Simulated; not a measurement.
Ce:
```xyz
1
Lattice="0.0000 2.3311 2.3311 2.3311 0.0000 2.3311 2.3311 2.3311 0.0000" Properties=species:S:1:pos:R:3 pbc="T T T"
Ce     0.0000     0.0000     0.0000
```

Relaxed with r²SCAN. Special points in fractions of this cell's reciprocal vectors: Γ (0.000, 0.000, 0.000); X (0.500, 0.000, 0.500); U (0.625, 0.250, 0.625); K (0.375, 0.375, 0.750); L (0.500, 0.500, 0.500); W (0.500, 0.250, 0.750).

**Question.** List the band energies nearest the Fermi level at these points for plane-wave PAW r²SCAN.

**Answer.** In eV from the Fermi level; about four levels below and three above (degenerate sets whole), none deeper than 8.9 eV; points with the same levels are listed once.

```json
[
 {"k": "Γ", "below": "-2.81 -0.40", "above": "0.40 0.40 0.40"},
 {"k": "X", "below": "-3.32 -2.64", "above": "0.71 0.75 0.81 0.81"},
 {"k": "U", "below": "-2.46 -0.57", "above": "0.60 0.67 0.71"},
 {"k": "L", "below": "-2.30 -0.22", "above": "0.62 0.62 0.75"},
 {"k": "W", "below": "-1.48", "above": "0.02 0.02 0.36"}
]
```

Space group Fm-3m (fcc (Cu type)). The cell was relaxed with r²SCAN under the symmetry of its start. The workflow began spin-polarised and lost its moments. The volume lies over 15 % below that of the usual cell of this phase: another minimum, or an error of the functional. The 4f shell is in the valence. No Hubbard U is applied. Spin–orbit coupling is left out wherever it is not named.

Potentials: the earlier of the program's two PAW sets. The files were generated under PBE; for other functionals the program regenerates the frozen cores, and for LDA and PBEsol the local potential too.
